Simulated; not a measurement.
# Yb$_{3}$O$_{4}$ (Pm-3m) at 3 levels of theory

One geometry, relaxed with PBE; plane waves with PAW potentials, scalar-relativistic. Collinear spin, ending at 2.0 μB a primitive cell. Gaps are the least over mesh and band path; pressure is positive in compression.

```
Yb O
1.0
     4.66227    0.00000    0.00000
     0.00000    4.66227    0.00000
     0.00000    0.00000    4.66227
Yb O
3 4
Direct
  0.50000 0.50000 0.00000
  0.00000 0.50000 0.50000
  0.50000 0.00000 0.50000
  0.50000 0.50000 0.50000
  0.50000 0.00000 0.00000
  0.00000 0.50000 0.00000
  0.00000 0.00000 0.50000
```

```json
{"level": "PBE", "cutoff (eV)": "420", "k mesh": "8×8×8", "gap (eV)": "0", "pressure (GPa)": "0.0", "largest moment (μB)": "0.57"}
{"level": "r2SCAN", "cutoff (eV)": "500", "k mesh": "8×8×8", "gap (eV)": "0", "pressure (GPa)": "-3.8", "largest moment (μB)": "0.62"}
{"level": "PBEsol", "cutoff (eV)": "420", "k mesh": "8×8×8", "gap (eV)": "0", "pressure (GPa)": "-5.8", "largest moment (μB)": "0.57"}
```

The state reached may not be the lowest one. Spin-orbit coupling matters for the bands of heavy elements and is left out.

The cell was found from a structure generator's guess, not taken from experiment. The 4f shell has no Hubbard U here.

Wall-clock times with 7 atoms in the input, where recorded: PBE cell relaxation, 1.9 min; PBEsol single point, 2.4 min; PBE single point, 2.6 min; r2SCAN single point, 5.5 min. They ran on one thread of Arm Neoverse V2. This isn't a like-for-like benchmark. The hosts were shared, so the times are rough. The program was a development build.
